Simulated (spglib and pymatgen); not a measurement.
**WS2: one structure**

A powder of WS$_{2}$ is trigonal.

Simulated powder pattern, Mo Kα, λ = 0.71073 Å (kinematic, ideal powder, no thermal factors, no anomalous dispersion; the 18 strongest lines at most, above 1 %, up to 2θ = 45°):

| 2θ (°) | I/Imax (%) |
|---|---|
| 2.32 | 100 |
| 3.47 | 13 |
| 5.79 | 93 |
| 6.95 | 37 |
| 14.81 | 18 |
| 15.00 | 13 |
| 15.22 | 28 |
| 15.92 | 16 |
| 16.38 | 11 |
| 17.50 | 55 |
| 18.15 | 13 |
| 21.21 | 23 |
| 22.06 | 23 |
| 25.80 | 16 |
| 26.47 | 14 |
| 31.35 | 11 |
| 36.72 | 9.1 |
| 41.04 | 9.0 |

Problem. Assign Miller indices and find the cell.

Solution. Centring P, a = 3.183 Å, b = 3.183 Å, c = 35.181 Å, α = 90.00°, β = 90.00°, γ = 120.00°. Lines: 2.32° (0002), 3.47° (0003), 5.79° (0005), 6.95° (0006), 14.81° (1 0 -1 0), 15.00° (0 1 -1 2)+(1 0 -1 2), 15.22° (1 0 -1 3)+(0 1 -1 3), 15.92° (1 0 -1 5)+(0 1 -1 5), 16.38° (0 1 -1 6)+(1 0 -1 6), 17.50° (0 1 -1 8)+(1 0 -1 8), 18.15° (1 0 -1 9)+(0 1 -1 9), 21.21° (0 1 -1 13)+(1 0 -1 13), 22.06° (1 0 -1 14)+(0 1 -1 14), 25.80° (1 1 -2 0), 26.47° (1 1 -2 5), 31.35° (2 0 -2 8)+(0 2 -2 8), 36.72° (1 1 -2 22), 41.04° (1 2 -3 8)+(2 1 -3 8). The structure behind the pattern has space group P-3m1 (No. 164); the lines alone need not fix it.

Structure: Materials Project mp-1028441, relaxed with DFT. Analysis: spglib and pymatgen, 0.01 Å.
